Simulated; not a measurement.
Question: VPbO3 in space group P4mm (No. 99; Pb on 1b, V on 1a, O on 1a, O on 2c) is relaxed with PBE (plane waves, PAW). What lattice parameters of the conventional cell result?

Answer: a = 3.805 Å, c = 5.006 Å.

These are the values of the symmetrised cell.

Question: Give the free coordinates with the occupied sites.

Answer: In one choice of origin and axes:

```
atom  site  symmetry       x       y       z
----  ----  --------  ------  ------  ------
Pb      1b       4mm  0.5000  0.5000  0.0177
V       1a       4mm  0.0000  0.0000  0.4367
O       1a       4mm  0.0000  0.0000  0.7659
O       2c      2mm.  0.0000  0.5000  0.3124
```

Question: Is it a metal or does it have a gap at this level?

Answer: A gap of 0.51 eV, indirect.

The measured cell (COD 4004042, doi:10.1021/cm048387i; 300 K, pressure taken as ambient) has 13.53 Å³ per atom; the computed volume differs by 7.1 %, which includes thermal expansion and zero-point motion, and at this size may mean another phase or pressure.

The workflow started from an entry of the Crystallography Open Database (COD, 300 K). Whether it is the stable phase at ambient conditions was not checked. The cell was relaxed with PBE under the symmetry of its start, as lowered by the spin order; whether a distortion lowers the energy is not shown. Spin order of the final state: antiferromagnetic, chosen from 4 collinear starts compared on coarse meshes (ties went to the first, and starts can fall back to one state), not a proven ground state. No Hubbard U is applied. A crystal of weakly bound layers computed without a dispersion correction: the cell and the soft elastic constants depend strongly on that. Scalar-relativistic: spin–orbit coupling is off unless named, which matters more the heavier the elements.

Potentials: the later of the program's two PAW sets.
